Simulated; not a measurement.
**From formation energies to a reaction energy: Bi2Te**

Computed with DFT PBE, scalar-relativistic, plane waves, PAW. All cells share a 420 eV cutoff and Γ-centred k meshes spaced at most about 0.3 Å⁻¹ (about 0.25 or finer for metals, 2π included). No spin polarisation.

The zero of energy is the elements' standard structures at the same level; no fitted shifts are applied.

Temperature and zero-point effects are left out. These runs have no spin–orbit coupling, which can matter for Bi and Te. The reference form of Te is held partly by dispersion forces, which this level lacks.

A trial structure of Bi2Te (reached from: random cell; relaxed: space group P6/mmm (No. 191), a = 10.974 Å, c = 3.030 Å) has a formation energy of 0.388 eV/atom. It holds Te–Te chains (shortest 3.03 Å). At its composition the lowest mixture among the elements and 6 reference phases computed alike (others may be missing) consists of these:

```tsv
phase	source	ΔE_f (eV/atom)
Bi (solid)	element	-0.002
Bi4Te3 (R-3m)	COD	-0.174
```

The lowest database cell of Bi (-0.002) lies slightly below the reference, hence the non-zero entry.

Q: Write the balanced decomposition and find its energy per atom, per formula unit and per mole of formula units.

A: Balancing Bi and Te gives 3 Bi2Te → 2 Bi + Bi4Te3. The left side holds 9 atoms, and the products take 2/9 (Bi) and 7/9 (Bi4Te3) of them. The mixture therefore lies at 2/9 × (-0.002) + 7/9 × (-0.174) = -0.136 eV/atom. The reaction energy is -0.136 − (0.388) = -0.524 eV/atom. Times 3 atoms that is -1.572 eV per Bi2Te, and times 96.485 it is -152 kJ per mole of Bi2Te. Decomposition is downhill, so the trial structure is unstable against this mixture.
